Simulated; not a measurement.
AlN (zinc blende, F-43m) under volume change, plane-wave PAW HSE06, scaled uniformly.

| V (Å³/atom) | E − E(relaxed) (meV/atom) | P (GPa) | gap on the k-mesh (eV) |
|---|---|---|---|
| 9.461 | … | … | … |
| 9.772 | … | … | … |
| 10.084 | 6.5 | 6.84 | 4.59 |
| 10.396 | 0.0 | -0.02 | 4.56 |
| 10.708 | 5.9 | -5.95 | 4.53 |
| 11.020 | 22.6 | -11.08 | 4.49 |
| 11.332 | 48.6 | -15.53 | 4.46 |

Problem. Complete the blanks.

Solution. 
- 9.461, E − E(relaxed) (meV/atom): 64.8
- 9.461, P (GPa): 23.95
- 9.461, gap on the k-mesh (eV): 4.64
- 9.772, E − E(relaxed) (meV/atom): 27.4
- 9.772, P (GPa): 14.77
- 9.772, gap on the k-mesh (eV): 4.61

Problem. What does a third-order Birch–Murnaghan fit give for V₀, B₀ and B′?

Solution. V₀ = 10.40 Å³/atom, B₀ = 212 GPa, B′ = 3.8.

Problem. How does the gap respond to pressure near equilibrium?

Solution. dE_g/d ln V ≈ -1.0 eV, so dE_g/dP = −(dE_g/d ln V)/B₀ ≈ 4.7 meV/GPa (for the gap sampled on this mesh).

The cell was relaxed with HSE06 under the symmetry of its start.

Potentials: the earlier of the program's two PAW sets. The files were generated under PBE; for other functionals the program regenerates the frozen cores, and for LDA and PBEsol the local potential too.
